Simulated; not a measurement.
Clean, relaxed (111) surface of Al, space group Fm-3m (No. 225) (top face towards +c; atoms held fixed, by place in the list: 1, 2, 3, 4, 5, 6, 7, 8):

```
Al
1.0
     5.63242    0.00000    0.00000
    -2.81621    4.87782    0.00000
     0.00000    0.00000   23.89828
Al
16
Direct
  0.33333 0.16667 0.35567
  0.33333 0.66667 0.35567
  0.83333 0.16667 0.35567
  0.83333 0.66667 0.35567
  0.66667 0.33333 0.45189
  0.66667 0.83333 0.45189
  0.16667 0.33333 0.45189
  0.16667 0.83333 0.45189
  0.00000 0.50000 0.54755
  0.00000 0.00000 0.54755
  0.50000 0.50000 0.54755
  0.50000 0.00000 0.54755
  0.33333 0.66667 0.64503
  0.33333 0.16667 0.64503
  0.83333 0.66667 0.64503
  0.83333 0.16667 0.64503
```

Method: DFT PBE+D3(BJ), scalar-relativistic, plane waves, PAW. Settings: cutoff 420 eV, Γ-centred mesh 6×6×1 on the computed 16-atom cell, Gaussian smearing of 0.10 eV; no spin polarisation. A dipole correction removes the field between periodic images along c.

AlCH3 is put at the top (Al) at (0.33, 0.67) site, one adsorbate per 27.5 Å², and relaxed. The adsorption energy is E(slab + adsorbate) − E(slab) − E(free adsorbate, spin-polarised where open-shell). Heights count from the highest slab atom after relaxation. Bonded neighbours lie within 1.25 times the sum of covalent radii (1.35 for H) and, on that scale, within 12 % of the closest. With the adsorbate the cell is lengthened along c to keep the vacuum.

(1) How strongly does it bind, and where does its anchoring atom end?

(2) How high does its anchoring atom sit over the highest slab atom, and what is the shortest contact with the surface?

(3) The clean face has a work function of 4.06 eV. How does the adsorbate change it?

(4) Does the adsorbate stay in one piece?

Each end is the local minimum or symmetric point that its start leads to. The slab is only 6.9 Å thick, so the energies aren't converged with thickness.

Results:

(1) -1.72 eV; at (0.33, 0.67), 1 bonded neighbour (Al).

(2) 2.20 Å; Al–Al 2.48 Å.

(3) By -0.64 eV.

(4) Yes.

Wall time of the runs, where recorded: PBE+D3(BJ) cell relaxation, 2.6 s on 2 threads; PBE+D3(BJ) relaxation (5 runs, 5 to 21 atoms), 27 s to 3.2 min each on 1 to 4 threads. They ran on Intel Xeon 6975P-C (Granite Rapids) or Intel Xeon Platinum 8259CL (Skylake/Cascade Lake), where recorded. Launch command of the longest: `dft run input.yaml --threads 4 --pin off --max-ram 10240MiB --backend cpu --events-out ev --progress --plain --runs-dir out`. Each time covers all that its run computed. Some hosts were shared with other jobs. The program was a development build.
